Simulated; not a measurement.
An elastic tensor (GPa, Voigt order, standard axes) from plane-wave PAW PBEsol:

```
     1    2    3    4    5    6
-  ---  ---  ---  ---  ---  ---
1  106  152  152  0.0  0.0  0.0
2  152  106  152  0.0  0.0  0.0
3  152  152  106  0.0  0.0  0.0
4  0.0  0.0  0.0  0.4  0.0  0.0
5  0.0  0.0  0.0  0.0  0.4  0.0
6  0.0  0.0  0.0  0.0  0.0  0.4
```

Problem. Which of these materials gives this?
A. GaPt, P2_13 (Ga on 4a, Pt on 4a)
B. NaPt3O4, Pm-3n (Na on 2a, Pt on 6c, O on 8e)
C. Pt, diamond
D. C, diamond

Solution. C, Pt, diamond

Space group Fd-3m (diamond). The start of the workflow was typed in or built on a structure type; neither database checked (COD, Materials Project) lists it. It is not the phase usual at ambient conditions (space group No. 225). The PBEsol relaxation kept the symmetry of its start. At this level the phase is mechanically unstable. No spin polarisation was allowed. As this level gives no gap, shear constants depend on the k-mesh and smearing (Fermi–Dirac, 0.1 eV here). On the denser mesh and wider smearing of the elastic run this cell carries a stress of 0.4 GPa. Spin–orbit coupling is left out wherever it is not named.

Potentials: the earlier of the program's two PAW sets. The files were generated under PBE; for other functionals the program regenerates the frozen cores, and for LDA and PBEsol the local potential too.
